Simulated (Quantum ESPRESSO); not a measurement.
# Band energies of OH2

```xyz
12
Lattice="-2.3247 2.3247 3.3753 2.3247 -2.3247 3.3753 2.3247 2.3247 -3.3753" Properties=species:S:1:pos:R:3 pbc="T T T"
H      0.7842     0.0000     4.5872
H      2.3247     0.7842     2.8995
H      1.5405     2.3247     1.2119
H      2.3247    -0.7842     2.8995
H      3.1089     0.0000     0.4758
H      2.3247     1.5405    -1.2119
H      1.5405     0.0000     0.4758
H      0.0000     0.7842     2.1634
O      0.0000     0.0000     5.1774
O      0.0000     2.3247     0.1145
O      0.0000     2.3247     3.2608
O      0.0000     0.0000     1.5732
```

LDA (pw.x of Quantum ESPRESSO, ONCV potentials, scalar-relativistic); path ΓXYSΓZS1NPY1Z,XP; energies in eV from the valence-band maximum.

```csv
k (1/Å),point,band 12,band 13,band 14,band 15,band 16,band 17,band 18,band 19
0.00,Γ,-1.22,-1.22,-0.97,-0.30,-0.30,5.30,10.92,11.30
0.57,,-1.60,-0.95,-0.85,-0.58,-0.29,7.36,10.10,10.11
0.96,X,-2.35,-0.77,-0.77,-0.26,-0.26,9.18,9.18,9.51
1.18,,-2.33,-0.82,-0.82,-0.24,-0.24,9.27,9.27,9.54
1.41,Y,-2.27,-0.94,-0.94,-0.18,-0.18,9.33,9.33,9.62
1.41,S,-1.96,-1.20,-0.92,-0.16,-0.06,8.77,9.43,9.69
1.61,,-1.74,-1.25,-0.81,-0.29,-0.13,8.21,9.77,9.94
2.21,,-1.23,-1.19,-0.94,-0.48,-0.29,5.62,11.03,11.43
2.41,Γ,-1.22,-1.22,-0.97,-0.30,-0.30,5.30,10.92,11.30
2.78,,-1.60,-1.13,-1.13,-0.24,-0.24,6.31,10.64,11.04
3.34,Z,-2.15,-1.14,-1.14,0.00,0.00,8.97,8.97,9.63
3.69,S1,-1.96,-1.20,-0.92,-0.16,-0.06,8.77,9.43,9.69
3.88,,-1.92,-1.22,-0.83,-0.22,-0.12,8.62,9.04,10.34
4.26,N,-2.17,-1.21,-0.70,-0.35,-0.22,8.49,8.73,11.61
4.42,,-2.15,-1.16,-0.70,-0.35,-0.19,8.53,8.77,11.13
4.93,P,-2.27,-0.78,-0.78,-0.26,-0.26,9.32,9.32,9.71
5.32,,-2.25,-0.94,-0.74,-0.28,-0.18,8.88,9.61,9.61
5.58,Y1,-2.27,-0.94,-0.94,-0.18,-0.18,9.33,9.33,9.62
5.71,,-2.22,-1.01,-1.01,-0.12,-0.12,9.24,9.24,9.66
6.08,Z,-2.15,-1.14,-1.14,0.00,0.00,8.97,8.97,9.63
6.08,X,-2.35,-0.77,-0.77,-0.26,-0.26,9.18,9.18,9.51
6.55,P,-2.27,-0.78,-0.78,-0.26,-0.26,9.32,9.32,9.71
```

The LDA gap is indirect, 5.30 eV, from Z to Γ; the smallest direct gap is 5.60 eV.

Geometry of the Materials Project entry, not relaxed at this level.

The distance between layers or molecules is the database entry's, not relaxed here. Functionals without dispersion can leave it too large, which widens gaps and weakens the response across layers: the numbers belong to this cell.
